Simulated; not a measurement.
NbO₂ in space group I4_1/a (No. 88; Pearson symbol tI96) under volume change, plane-wave PAW PBEsol, shape and atoms relaxed at each volume.

| V (Å³/atom) | E − E(relaxed) (meV/atom) | P (GPa) |
|---|---|---|
| 10.903 | 31.3 | 14.58 |
| 11.251 | 7.7 | 7.15 |
| 11.599 | 0.0 | 0.00 |
| 11.947 | ___ | ___ |
| 12.295 | ___ | ___ |

Question: What belongs in the gaps?

Answer: 
- 12.295, E − E(relaxed) (meV/atom): 26.9
- 12.295, P (GPa): -11.61
- 11.947, E − E(relaxed) (meV/atom): 7.1
- 11.947, P (GPa): -6.37

Question: What does a third-order Birch–Murnaghan fit give for V₀, B₀ and B′?

Answer: V₀ = 11.60 Å³/atom, B₀ = 218 GPa, B′ = 2.7.

The first step of the workflow began from a Materials Project structure, measured or hypothetical; the Crystallography Open Database files this formula in space group No. 88, but the cells were not matched. Whether it is the stable phase at ambient conditions was not checked. The cell was relaxed with PBEsol under the symmetry of its start; its stability against distortions is not shown here. No spin polarisation was allowed. Spin–orbit coupling is left out wherever it is not named.

Potentials: the earlier of the program's two PAW sets. The files were generated under PBE; for other functionals the program regenerates the frozen cores, and for LDA and PBEsol the local potential too.
